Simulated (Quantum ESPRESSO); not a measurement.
```yaml
crystal:
  lattice:
    - [4.03800, 0.00000, 0.00000]
    - [-2.01900, 3.49701, 0.00000]
    - [0.00000, 0.00000, 6.83600]
  atoms:
    - { symbol: Zn, position: [0.33333, 0.66667, 0.63299] }
    - { symbol: Zn, position: [0.66667, 0.33333, 0.36701] }
    - { symbol: P, position: [0.33333, 0.66667, 0.26158] }
    - { symbol: P, position: [0.66667, 0.33333, 0.73842] }
    - { symbol: Ca, position: [0.00000, 0.00000, 0.00000] }
```
The cell was made here from an entry of the Crystallography Open Database (unchecked): atoms relaxed with PBE in the measured cell (PBE without dispersion, pw.x of a modified build of Quantum ESPRESSO, symmetry kept).  Stability against distortions was not tested.

A lattice sum over point charges, one formal value an element (Ca +2, Zn +2, P -3), with no Sternheimer factor, costs far less than a self-consistent run. Taken along the main axis of each site's self-consistent tensor, it gives:

```tsv
site	V along that axis, point charges (a.u.)
Zn (atoms 1, 2)	0.013
P (atoms 3, 4)	-0.004
```

Problem. How do the values of a PBE PAW density (pw.x of Quantum ESPRESSO, JTH datasets) with the all-electron reconstruction of Petrilli and co-workers compare?

Solution. 
```
site  Vzz, PAW (a.u.)  PAW over point charges
----  ---------------  ----------------------
Zn              0.142                      11
P              -0.048                      12
```
  Cores are frozen. Against all-electron runs on small test molecules, this scheme's |Vzz| missed by +4 % on Zn. P had no test against all-electron runs.
